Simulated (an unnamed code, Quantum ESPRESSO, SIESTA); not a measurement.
# One calculation of Bi2S2O, 3 ways

```xyz
10
Lattice="3.9541 0.0000 0.0000 0.0000 3.9541 0.0000 0.0000 0.0000 14.0506" Properties=species:S:1:pos:R:3 pbc="T T T"
Bi    0.0000    1.9771    5.7735
Bi    1.9771    0.0000    8.2771
Bi    1.9771    0.0000    1.8758
Bi    0.0000    1.9771   12.1748
S     1.9771    0.0000    4.3910
S     0.0000    1.9771    9.6596
S     0.0000    1.9771    1.4850
S     1.9771    0.0000   12.5656
O     1.9771    1.9771    7.0253
O     0.0000    0.0000    7.0253
```

The cell comes from a database or a generator and needn't be the stable form of this composition.

Alike in all runs: task band structure; functional LDA; k mesh 7 × 7 × 2; occupations fermi-dirac, width 0.05 eV; no spin polarisation; no spin-orbit coupling. LDA stands for any of its common fits. Pressure is positive in compression and, in plane waves, holds the error of the finite cutoff, which the unnamed code's Pulay term estimates and takes out. Gaps are the smaller of the mesh's and the band path's.

| program and potentials | plane-wave cutoff (eV) | notes | band gap (eV) | pressure (GPa) | largest force (eV/Å) |
| --- | --- | --- | --- | --- | --- |
| unnamed code, unnamed-code PAW | 420 | potentials made for PBE, which the unnamed code adapts in part; Pulay term of +0.17 GPa included | 0.90 | -3.46 | 0.097 |
| Quantum ESPRESSO, PseudoDojo 0.4.1 SR LDA standard | 1143 | - | ? | ? | ? |
| SIESTA, files PseudoDojo sr-lda-0.4.1-standard, DZP (energy shift 0.003 Ry; two zetas on semicore shells) | - | atomic basis | 0.92 | -1.33 | 0.524 |

Task: Estimate from the other rows what the run with Quantum ESPRESSO, PseudoDojo 0.4.1 SR LDA standard gave.

Result: Band gap 0.92 eV; pressure -3.22 GPa; largest force 0.142 eV/Å. The other rows, which needn't bracket it: band gap 0.90 to 0.92; pressure -3.46 to -1.33; largest force 0.097 to 0.524.

Wall time of the runs with 10 atoms in the input: LDA band structure in the unnamed code, 24 s on 4 threads of Arm Neoverse V2. The hosts were shared with other jobs. The unnamed code was a development build. Quantum ESPRESSO was version 7.5.
